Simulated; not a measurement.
Monolayer Zr2F2N (M2XT2 MXene (fcc sites)-type, P-3m1 in the vacuum cell, 5 atoms) under equal strain ε along x and y, atoms relaxed, plane-wave PAW r²SCAN+D4. Strained cells keep size and symmetry, so buckling is not allowed; words on stability below refer to the unstrained layer.

```csv
ε (%),tension xx (N/m)
-4,-6.93
-2,?
0,0.01
2,4.18
4,7.90
```

**Question.** Fit the shown tensions and predict the withheld one.

**Answer.** A parabola gives σ = 0.16 + 186.6ε + (219)ε² N/m, whose slope is only a rough estimate of C11 + C12. At ε = -0.02 that is -3.48 N/m. The run itself gave -2.65 N/m, so the fit clearly overestimates the compression there: the five tensions don't follow one smooth parabola, and interpolation is unreliable for this metallic layer. The cause was not examined.

The layer was typed in or built on a layer type; whether it exists free-standing was not checked. The cell was relaxed with r²SCAN+D4 under the symmetry of its start; whether a distortion lowers the energy is not shown. The workflow began spin-polarised and lost its moments.

Potentials: the later of the program's two PAW sets.
